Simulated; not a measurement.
According to r²SCAN (plane waves, PAW), Nb$_{2}$O$_{5}$ in the monoclinic phase (C2/m; Pearson symbol mS112) relaxes to a = 28.752 Å, b = 3.800 Å, c = 17.712 Å, β = 125.1°. Its formation energy from the elements is -2.85 eV/atom, with no fitted shifts.

The Kohn–Sham gap is 2.16 eV (indirect). Electrons at the band edge weigh 0.39, 0.91, 1.4 mₑ (principal values).

The workflow started from a Materials Project entry (that database holds measured and hypothetical structures alike); the Crystallography Open Database copy checked does not list it. COD files the formula under space group No. 3, 15, 139. Its standing as an ambient phase is unchecked. The cell was relaxed with r²SCAN under the symmetry of its start; its stability against distortions is not shown here. The run is not spin-polarised. The references are the lowest solids computed at this level, not always the standard phases (solids in place of the gases). Scalar-relativistic: spin–orbit coupling is off unless named, which matters more the heavier the elements.

Potentials: the earlier of the program's two PAW sets. The files were generated under PBE; for other functionals the program regenerates the frozen cores, and for LDA and PBEsol the local potential too.
